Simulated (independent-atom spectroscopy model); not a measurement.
**Angle-resolved photoemission from 3.8 nm Ta on InP**

Model calculation of the angle-resolved photoelectron peak ratio of a uniform film on a substrate, with effective attenuation lengths from TPP-2M inelastic mean free paths (nominal band gaps) corrected for elastic scattering by the single-scattering albedo, Dirac-Hartree-Slater cross sections, magic-angle geometry in the dipole approximation. Angles are from the surface normal. Film Ta (15.43 g/cm³) on InP (4.81 g/cm³), photon energy 1486.7 eV, peaks Ta 4d5/2 (film) and In 3d5/2 (substrate).

Attenuation lengths: 1.54 nm for the film peak in the film, 1.33 nm for the substrate peak in the film and 1.98 nm in the substrate.

The ratio is R = R∞·[1 − exp(−d/(L_f cos θ))]/exp(−d/(L_s cos θ)), with L_f and L_s the first two lengths and R∞ = 1.421 the ratio of the bulk signals, which holds the third.

```
emission angle (°)  film/substrate ratio
                 0                  22.7
                10                  23.8
                20                  27.6
                30                  36.3
                40                  57.0
                45                  78.5
                50                   119
                55                   205
```
